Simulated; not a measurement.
In PBE in a plane-wave PAW code, BaO$_{2}$ in the MoSi2 or CaC2 type structure (I4/mmm) relaxes to a = 3.835 Å, c = 6.923 Å. Against the elements it lies at -1.87 eV/atom, with no fitted shifts.

The Kohn–Sham gap is 2.31 eV (direct). The valence maximum lies at M and the conduction minimum at M.

The workflow started from a Materials Project entry (that database holds measured and hypothetical structures alike); the Crystallography Open Database files this formula in space group No. 139, but the cells were not matched. Its standing as an ambient phase is unchecked. The PBE relaxation kept the symmetry of its start; whether a distortion lowers the energy is not shown. The references are the lowest solids computed at this level, not always the standard phases (solids in place of the gases). Spin–orbit coupling is left out wherever it is not named.

Potentials: the later of the program's two PAW sets.
